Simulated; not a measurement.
Simulated powder pattern, Ag Kα, λ = 0.560885 Å (kinematic, ideal powder, no thermal factors, no anomalous dispersion; the 30 strongest lines at most, above 1 %, up to 2θ = 30°):

```json
[
 {"2θ (°)": "10.57", "d (Å)": "3.044", "I/Imax (%)": "20"},
 {"2θ (°)": "13.29", "d (Å)": "2.423", "I/Imax (%)": "13"},
 {"2θ (°)": "14.16", "d (Å)": "2.276", "I/Imax (%)": "71"},
 {"2θ (°)": "14.31", "d (Å)": "2.251", "I/Imax (%)": "100"},
 {"2θ (°)": "17.01", "d (Å)": "1.896", "I/Imax (%)": "45"},
 {"2θ (°)": "20.77", "d (Å)": "1.556", "I/Imax (%)": "9.1"},
 {"2θ (°)": "21.24", "d (Å)": "1.522", "I/Imax (%)": "2.9"},
 {"2θ (°)": "21.65", "d (Å)": "1.493", "I/Imax (%)": "21"},
 {"2θ (°)": "21.75", "d (Å)": "1.486", "I/Imax (%)": "26"},
 {"2θ (°)": "23.26", "d (Å)": "1.391", "I/Imax (%)": "1.5"},
 {"2θ (°)": "23.64", "d (Å)": "1.369", "I/Imax (%)": "5.3"},
 {"2θ (°)": "25.14", "d (Å)": "1.289", "I/Imax (%)": "18"},
 {"2θ (°)": "26.51", "d (Å)": "1.223", "I/Imax (%)": "24"},
 {"2θ (°)": "26.77", "d (Å)": "1.212", "I/Imax (%)": "8.0"},
 {"2θ (°)": "27.30", "d (Å)": "1.188", "I/Imax (%)": "8.1"},
 {"2θ (°)": "28.54", "d (Å)": "1.138", "I/Imax (%)": "21"},
 {"2θ (°)": "28.85", "d (Å)": "1.126", "I/Imax (%)": "4.2"},
 {"2θ (°)": "29.88", "d (Å)": "1.088", "I/Imax (%)": "9.7"},
 {"2θ (°)": "30.00", "d (Å)": "1.084", "I/Imax (%)": "18"}
]
```

The pattern belongs to a structure relaxed with PBE (plane waves, PAW).

Problem. Pick the material that matches.
A. TiC, rock salt
B. C, P4_2/ncm (C on 8i, C on 4b)
C. ZrC, rock salt
D. Be2C, fluorite or antifluorite type

Solution. B, C, P4_2/ncm (C on 8i, C on 4b)

Problem. Give the lattice parameters.

Solution. a = 3.427 Å, c = 6.087 Å.

The start of the workflow was typed in or built on a structure type; neither database checked (COD, Materials Project) lists it. It is not the phase usual at ambient conditions (space group No. 194, 227). Symmetry was held in the PBE relaxation; its stability against distortions is not shown here.

Potentials: the later of the program's two PAW sets.
